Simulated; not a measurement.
Nb3Au: changing the functional

```
CELL_PARAMETERS angstrom
5.21500 0.00000 0.00000
0.00000 5.21500 0.00000
0.00000 0.00000 5.21500
ATOMIC_POSITIONS crystal
Au 0.50000 0.50000 0.50000
Au 0.00000 0.00000 0.00000
Nb 0.00000 0.50000 0.25000
Nb 0.00000 0.50000 0.75000
Nb 0.50000 0.25000 0.00000
Nb 0.75000 0.00000 0.50000
Nb 0.50000 0.75000 0.00000
Nb 0.25000 0.00000 0.50000
```

Kept alike: task equation of state; k mesh 5 × 5 × 5; occupations fermi-dirac, width 0.05 eV; no spin polarisation. Program: an electronic-structure code, built-in PAW. Cutoffs run from 420 to 500 eV. The mesh is that of the run's cell of 8 atoms. No spin-orbit coupling.

| functional | volume (Å³/atom) | bulk modulus (GPa) |
| --- | --- | --- |
| LDA | 17.001 | 210.5 |
| PBEsol | 17.355 | 198.9 |
| r2SCAN | 17.789 | 190.9 |

For a metal such a mesh leaves the last digits unconverged. Volume and modulus come from cells scaled at fixed shape and fractions. All rows use potentials made for PBE.

Task: What does the functional change here?

Result: The volume runs from 17.001 (LDA) to 17.789 Å³/atom (r2SCAN). The bulk modulus runs from 190.9 (r2SCAN) to 210.5 GPa (LDA).

Wall times with 8 atoms in the input: LDA equation of state, 13 s on 4 threads of AMD EPYC 7R43 (Zen 3); PBEsol equation of state, 15 s on 4 threads of Arm Neoverse V1; r2SCAN equation of state, 35 s on 4 threads of Arm Neoverse V1. Each time covers all that its run computed. The hosts were shared, so the times are rough. The program was a development build.
